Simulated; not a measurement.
## Energy ranking of Ho₂PbC structures

The calculation used an electronic-structure code, DFT PBE, scalar-relativistic, plane waves, PAW, and for the lanthanide a 4f-in-core norm-conserving potential. All cells share a 690 eV cutoff and Γ-centred k meshes spaced at most about 0.3 Å⁻¹ (about 0.25 or finer for metals, 2π included). No spin polarisation.

Formation energies are uncorrected and refer to the elements' standard structures at the same level.

These are static total energies at zero pressure. Larger cells and other orderings weren't all tried, so the list isn't exhaustive. Spin–orbit coupling, which can matter for Pb, is left out. The reference form of C is held partly by dispersion forces, which this level lacks.

Invented guesses were relaxed alike, and ends that match in structure were merged. ΔE counts from the first row. Coordination counts Ho or Pb atoms around C (for each partner element, those within 1.25 times its shortest distance or 1.15 times the sum of covalent radii, where it is the nearest in units of that sum or under 1.3). The ends were matched against large subsets of the Crystallography Open Database and the Materials Project, so a missing match doesn't prove that a structure is unreported.

| # | reached from | type and space group | atoms | Å³/atom | coordination | ΔE (meV/atom) | gap on mesh (eV) | in databases |
| --- | --- | --- | --- | --- | --- | --- | --- | --- |
| 1 | Er2GaCu type (P4/mmm) | P4/mmm (No. 123) | 4 | 20.7 | C 8 | 0 | 0.00 | no match |
| 2 | ZnCu2Ni type (P4/mmm) | P4/mmm (No. 123) | 4 | 22.0 | C 8 | 575 | 0.00 | no match |
| 3 | random cell | I4/mmm (No. 139) | 4 | 26.5 | C 4 | 1019 | 0.00 | no match |
| 4 | random cell | P6/mmm (No. 191) | 4 | 30.6 | C 2 | 1640 | 0.00 | no match |

The lowest: Space group P4/mmm (No. 123), tetragonal, a = 3.207 Å, c = 8.039 Å. Ho has 4 C at 2.66 Å, 1 Ho at 2.76 Å, 4 Ho at 3.21 Å and 4 Pb at 3.48 Å; Pb has 4 Pb at 3.21 Å and 8 Ho at 3.48 Å; around C lie 8 Ho at 2.66 Å and 4 C at 3.21 Å. Its energy over the elements is +0.02 eV/atom. The formation energy is too near zero to say whether this cell lies below the elements. An observed structure of this formula, if there is one, may be missing.

```
Ho Pb C
1.0
     3.20684    0.00000    0.00000
     0.00000    3.20684    0.00000
     0.00000    0.00000    8.03929
Ho Pb C
2 1 1
Direct
  0.00000 0.00000 0.82817
  0.00000 0.00000 0.17183
  0.50000 0.50000 0.50000
  0.50000 0.50000 0.00000
```

The second: Space group P4/mmm (No. 123), tetragonal, a = 4.767 Å, c = 3.877 Å. Ho has 4 C at 3.07 Å, 4 Pb at 3.07 Å, 4 Ho at 3.37 Å and 2 Ho at 3.88 Å; around Pb lie 8 Ho at 3.07 Å, 4 C at 3.37 Å and 2 Pb at 3.88 Å; C has 8 Ho at 3.07 Å, 4 Pb at 3.37 Å and 2 C at 3.88 Å. Counting Ho or Pb atoms around C, the first and the second both have C 8. Cells relaxed within their symmetry can be saddle points. Some candidate types were left out of the draw beforehand, so a known form may be missing.

The lanthanide is trivalent by construction, without f bands, f moments or other valences. The reference runs of the other elements, and any phases without the lanthanide, used 420 eV, which shifts energies against them by under 10 meV/atom. The lanthanide's reference is the lowest of its hcp, dhcp and fcc cells.
